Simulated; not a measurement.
The relaxed structure here is a generated cell of Ti: the first start was made by a random draw of sites in a space group, and the end was not matched to a known phase here, so it may be hypothetical. Known forms of Ti include space group No. 194.

The end point of a relaxation of Ti. Space group Fm-3m (No. 225), fcc (Cu type). These are r2SCAN (plane waves to 500 eV, PAW, scalar-relativistic) values and carry that method's errors.

Space group Fm-3m (No. 225); a = 4.110 Å, b = 4.110 Å, c = 4.110 Å, α = 90.00°, β = 90.00°, γ = 90.00°

```json
[
 {"atom": "Ti", "site": "4a", "symmetry": "m-3m", "x": "0.0000", "y": "0.0000", "z": "0.0000"}
]
```
(The calculation used a cell of 1 atom; values per cell refer to that cell.)

```json
{
  "volume_per_atom": "17.36 Å³",
  "density": "4.58 g/cm³",
  "band_gap": "no gap (metallic)",
  "Density of states at the Fermi level": "about 1.7 states/eV/atom (0.05 eV Fermi–Dirac broadening, 19×19×19 k-mesh)",
  "shortest_distances": "Ti–Ti 2.91 Å",
  "k-mesh": "19×19×19"
}
```

Band energies at high-symmetry points (eV from the Fermi level; labels of this space group; no spin-orbit coupling), from −5 eV up to 2.5 eV:

| point | energies |
|---|---|
| Γ | 1.00 1.00 1.00 |
| X | -2.65 -1.77 |
| U | -1.74 -1.29 0.66 |
| K | -1.74 -1.29 0.66 |
| L | -2.70 0.46 0.93 0.93 |
| W | -1.56 -0.41 -0.41 2.39 |

No spin polarisation in the result.

The run could not lose the symmetry of its start: the end is stationary, and may be a saddle point rather than a minimum.
